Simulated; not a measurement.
NiO (CsCl type, space group No. 221) under volume change, the unnamed program at the HSE06 level (PAW), scaled uniformly.

| V (Å³/atom) | E − E(relaxed) (meV/atom) | P (GPa) |
|---|---|---|
| 7.469 | 59.0 | 27.93 |
| 7.715 | 24.7 | 17.00 |
| 7.961 | 5.8 | 7.78 |
| 8.208 | 0.0 | 0.01 |
| 8.454 | ___ | ___ |
| 8.700 | ___ | ___ |
| 8.946 | 41.6 | -16.69 |

Task: Fill in the missing entries.

Result: 
- 8.454, E − E(relaxed) (meV/atom): 5.1
- 8.454, P (GPa): -6.52
- 8.700, E − E(relaxed) (meV/atom): 19.4
- 8.700, P (GPa): -12.05

Task: What does a third-order Birch–Murnaghan fit give for V₀, B₀ and B′?

Result: V₀ = 8.21 Å³/atom, B₀ = 237 GPa, B′ = 4.7.

Space group Pm-3m (CsCl type). The cell is a constructed one: a structure type filled with these elements; neither database checked (COD, Materials Project) lists it. It is not the phase usual at ambient conditions (space group No. 225). The HSE06 relaxation kept the symmetry of its start; whether a distortion lowers the energy is not shown. The workflow began spin-polarised and lost its moments, so all values here are for a non-magnetic state; a magnetic one may lie lower. The cell computed holds one magnetic atom, so no antiferromagnetic order was within reach. The hybrid run found no gap, on a 9 × 9 × 9 k-mesh.

Potentials: the later of the program's two PAW sets.
